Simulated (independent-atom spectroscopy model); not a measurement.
**X-ray reflectivity of Si₃N₄ / Si**

Model calculation of the specular X-ray reflectivity by Parratt recursion with Névot-Croce roughness and Henke factors; no beam divergence or background; θ is the grazing angle of incidence, not 2θ. Photon energy 8047.8 eV; layers from the top.

| layer | density (g/cm³) | thickness (nm) | roughness of its top (nm) |
| --- | --- | --- | --- |
| Si₃N₄ | 2.78 | 14.6 | 0.5 |
| Si | 2.33 | substrate | 0.69 |

```
θ (°)  log₁₀ R
  0.1    -0.01
 0.15    -0.01
  0.2    -0.02
 0.25    -0.42
  0.3    -1.02
 0.35    -1.67
  0.4    -2.07
 0.45    -2.15
  0.5    -2.26
 0.55    -2.50
  0.6    -2.82
 0.65    -3.08
  0.7    -3.14
 0.75    -3.15
  0.8    -3.25
 0.85    -3.45
  0.9    -3.70
 0.95    -3.85
    1    -3.87
 1.05    -3.88
  1.1    -3.97
 1.15    -4.15
  1.2    -4.35
 1.25    -4.46
  1.3    -4.47
 1.35    -4.49
  1.4    -4.58
 1.45    -4.74
  1.5    -4.91
 1.55    -5.01
  1.6    -5.03
 1.65    -5.05
  1.7    -5.14
 1.75    -5.28
  1.8    -5.44
 1.85    -5.53
  1.9    -5.56
 1.95    -5.60
    2    -5.68
 2.05    -5.81
```

The reflectivity stays below one half from 0.25° on. Away from its ends the grid shows no minima deeper than 0.02 in log₁₀ R, and log₁₀ R is -5.8 at 2.05°.
